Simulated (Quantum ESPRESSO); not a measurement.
```
CELL_PARAMETERS angstrom
      4.74692    -2.75587     0.00000
      4.74692     2.75587     0.00000
     -2.11828     0.00000     6.23973
ATOMIC_POSITIONS crystal
  Li 0.25030 0.74970 0.00000
  Li 0.74970 0.25030 0.00000
  H  0.64309 0.04669 0.41565
  H  0.35691 0.95331 0.58435
  H  0.95331 0.35691 0.58435
  H  0.04669 0.64309 0.41565
  P  0.81046 0.81046 0.27439
  P  0.18954 0.18954 0.72561
  O  0.91684 0.91684 0.14430
  O  0.08316 0.08316 0.85570
  O  0.64786 0.64786 0.15723
  O  0.35214 0.35214 0.84277
```
The cell was made here from a computed Materials Project entry: O11 and its equivalents moved by 0.04 Å along (1.00, 0.00, 0.02), space group kept. The parent is LiP(HO)2 in C2/m; whether this form has been observed was not checked. Stability against distortions was not tested.

A lattice sum over point charges, one formal value an element (Li +1, P +5, H -1, O -2), with no Sternheimer factor, costs far less than a self-consistent run. Taken along the main axis of each site's self-consistent tensor, it gives:

| site | V along that axis, point charges (a.u.) |
|---|---|
| H (atoms 3, 4, 5, 6) | 0.470 |
| P (atoms 7, 8) | -0.090 |
| O1 (atoms 9, 10) | 0.384 |
| O2 (atoms 11, 12) | 0.417 |

Q: How do the values of a PBE PAW density (pw.x of a modified build of Quantum ESPRESSO, JTH datasets) with the all-electron reconstruction of Petrilli and co-workers compare?

A: 
```
site  Vzz, PAW (a.u.)  PAW over point charges
----  ---------------  ----------------------
H               0.161                     0.3
P              -0.123                     1.4
O1              0.809                     2.1
O2              0.723                     1.7
```
  Cores are frozen. Against all-electron runs on small test molecules, this scheme's |Vzz| missed by −3 to +1 % on H, −2 to +6 % on O. P had no test against all-electron runs.
